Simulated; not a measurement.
LaTiO₂F:
```
CELL_PARAMETERS angstrom
      3.96819     0.00000     0.00000
      0.00000     3.96819     0.00000
      0.00000     0.00000     3.93849
ATOMIC_POSITIONS crystal
  La 0.50000 0.50000 0.50000
  Ti 0.00000 0.00000 0.00000
  O  0.50000 0.00000 0.00000
  O  0.00000 0.50000 0.00000
  F  0.00000 0.00000 0.50000
```

Relaxed with DFT-PBEsol with PAW potentials. Indices refer to the conventional cell of P4/mmm, a = b = 3.968 Å, c = 3.938 Å, α = β = γ = 90.00°.

Task: Simulate the powder diffraction pattern (neutron, λ = 1.5401 Å; lines above 1 %) up to 2θ = 90°.

Result: Simulated powder pattern, neutron, λ = 1.5401 Å (kinematic, ideal powder, no thermal factors, coherent scattering alone; the 30 strongest lines at most, above 1 %, up to 2θ = 90°):

```tsv
2θ (°)	d (Å)	I/Imax (%)	hkl
22.38	3.968	6.3	(100)
22.55	3.938	2.8	(001)
39.38	2.285	100	(111)
45.67	1.984	22	(200)
46.04	1.969	11	(002)
51.43	1.775	2.7	(210)
51.52	1.772	2.5	(201)
51.77	1.764	2.7	(102)
66.58	1.403	12	(220)
66.86	1.398	25	(202)
71.28	1.322	1.5	(221)
71.48	1.318	3.3	(212)
80.19	1.196	67	(311)
80.72	1.189	33	(113)
84.74	1.143	19	(222)
88.80	1.101	1.3	(320)
89.06	1.098	1.3	(302)
89.39	1.095	1.2	(203)
```

The start of the workflow was typed in or built on a structure type; neither database checked (COD, Materials Project) lists it. Whether it is the stable phase at ambient conditions was not checked. Symmetry was held in the PBEsol relaxation. At this level the phase is dynamically unstable (imaginary phonons). The workflow began spin-polarised and lost its moments. The cell computed holds one magnetic atom, so no antiferromagnetic order was within reach. Scalar-relativistic: spin–orbit coupling is off unless named, which matters more the heavier the elements.

Potentials: the earlier of the program's two PAW sets. The files were generated under PBE; for other functionals the program regenerates the frozen cores, and for LDA and PBEsol the local potential too.
